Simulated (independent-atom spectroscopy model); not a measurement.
Calculated: specular X-ray reflectivity by Parratt recursion with Névot-Croce roughness and Henke factors; no beam divergence or background; θ is the grazing angle of incidence, not 2θ. Photon energy 6930.3 eV (λ = 1.7890 Å).

Q: A film of InSb lies on Si (density 2.33 g/cm³, roughness 0.68 nm). What thickness, density and surface roughness give this curve?

```
θ (°)  log₁₀ R
 0.09    -0.03
 0.13    -0.05
 0.17    -0.06
 0.21    -0.09
 0.25    -0.11
 0.29    -0.16
 0.33    -0.25
 0.37    -0.52
 0.41    -1.09
 0.45    -1.11
 0.49    -1.34
 0.53    -1.89
 0.57    -1.85
 0.61    -1.76
 0.65    -2.01
 0.69    -2.51
 0.73    -2.44
 0.77    -2.26
 0.81    -2.38
 0.85    -2.79
 0.89    -3.02
 0.93    -2.75
 0.97    -2.70
 1.01    -2.93
 1.05    -3.34
 1.09    -3.29
 1.13    -3.08
 1.17    -3.10
 1.21    -3.38
 1.25    -3.70
 1.29    -3.55
 1.33    -3.39
 1.37    -3.46
 1.41    -3.75
 1.45    -3.97
 1.49    -3.79
 1.53    -3.68
 1.57    -3.79
 1.61    -4.06
 1.65    -4.19
 1.69    -4.03
 1.73    -3.96
 1.77    -4.08
 1.81    -4.32
 1.85    -4.39
 1.89    -4.26
 1.93    -4.23
 1.97    -4.35
 2.01    -4.55
 2.05    -4.59
```

A: The curve was made with thickness 25.7 nm, density 5.36 g/cm³ and roughness 0.32 nm. In a fit the fringe spacing fixes the thickness, the fringe contrast, and the critical angle where the film's is the higher one, the density, and the decay at high angle the roughness. Three successive clear minima on this grid, from 1.45° to 1.85°, give λ/(2Δsin θ) ≈ 26 nm without a refraction correction.
